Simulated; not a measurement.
A starting guess for Sb2Se3:

```
CELL_PARAMETERS angstrom
      4.54004     0.00000     0.00000
     -2.27002     3.93179     0.00000
      0.00000     0.00000     7.07407
ATOMIC_POSITIONS crystal
  Sb 0.33333 0.66667 0.24670
  Sb 0.66667 0.33333 0.75330
  Se 0.00000 0.00000 0.00000
  Se 0.33333 0.66667 0.64700
  Se 0.66667 0.33333 0.35300
```

### Question
What pressure and largest force component does PBE in a plane-wave PAW code find here?

### Answer
7.2 GPa and 1.01 eV/Å.

### Question
Cell and atoms are relaxed under the start's symmetry. What changes?

### Answer
The volume grows by 19.8 % and the energy changes by -280 meV/atom; space group P-3m1. Structure at the end of this first relaxation, on a coarse k-mesh:
```
CELL_PARAMETERS angstrom
      4.06504     0.00000     0.00000
     -2.03252     3.52043     0.00000
      0.00000     0.00000    10.56719
ATOMIC_POSITIONS crystal
  Sb 0.33333 0.66667 0.17911
  Sb 0.66667 0.33333 0.82089
  Se 0.00000 0.00000 0.00000
  Se 0.33333 0.66667 0.67364
  Se 0.66667 0.33333 0.32636
```

The cell is a constructed one: a structure type filled with these elements; neither database checked (COD, Materials Project) lists it. It is not the phase usual at ambient conditions (space group No. 62). Symmetry was held in the PBE relaxation; whether a distortion lowers the energy is not shown. The relaxed cell is layered, and PBE without a dispersion correction tends to make the gap between such layers, and so the c axis and volume, too large. Scalar-relativistic: spin–orbit coupling is off unless named, which matters more the heavier the elements.

Potentials: the earlier of the program's two PAW sets.
